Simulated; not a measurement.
K2Te (anti-fluorite, Fm-3m), the unnamed program at the PBE level (PAW), all energies at zero smearing, with the estimated change up to a 700 eV cutoff added, with one set of potentials and settings (totals compare only within such a set). Cell of 3 atoms (2 K, 1 Te): -10058.635 eV.

```csv
element,reference phase,E (eV/atom)
K,"Im-3m, 1 atoms in the cell",-1537.7858
Te,"P3_221, 3 atoms in the cell",-6979.9590
```

Formation energy per atom, worked out: (-10058.635 − 2×(-1537.7858) − 1×(-6979.9590))/3 = -1.035 eV/atom (-100 kJ per mol of atoms), at 0 K, without zero-point energy or fitted corrections.

The first step of the workflow began from a Materials Project structure, measured or hypothetical; the Crystallography Open Database files this formula in space group No. 225, but the cells were not matched. Its standing as an ambient phase is unchecked. Symmetry was held in the PBE relaxation; its stability against distortions is not shown here. The references are the lowest solids computed at this level, not always the standard phases. Scalar-relativistic: spin–orbit coupling is off unless named, which matters more the heavier the elements.

Potentials: the later of the program's two PAW sets.
